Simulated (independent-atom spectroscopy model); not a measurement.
Model calculation of the angle-resolved photoelectron peak ratio of a uniform film on a substrate, with effective attenuation lengths from TPP-2M inelastic mean free paths (nominal band gaps) corrected for elastic scattering by the single-scattering albedo, Dirac-Hartree-Slater cross sections, magic-angle geometry in the dipole approximation. Angles are from the surface normal. Film TiN (4.9 g/cm³) on Si (2.33 g/cm³), photon energy 1486.7 eV, peaks Ti 2p3/2 (film) and Si 2s (substrate).

Attenuation lengths: 1.69 nm for the film peak in the film, 2.11 nm for the substrate peak in the film and 2.75 nm in the substrate.

**Question.** The model is R = R∞·[1 − exp(−d/(L_f cos θ))]/exp(−d/(L_s cos θ)), with L_f and L_s the lengths of the film and substrate peaks in the film, and R∞ = 3.122 the ratio of the two bulk signals. How thick is the film?

```
emission angle (°)  film/substrate ratio
                 0                 0.690
                10                 0.701
                20                 0.737
                30                 0.805
                40                 0.919
                45                  1.00
                50                  1.11
                55                  1.26
```

**Answer.** d = 0.35 nm. At normal emission 1 − exp(−d/L_f) = 0.187 and exp(−d/L_s) = 0.847, which gives R ≈ 0.690.
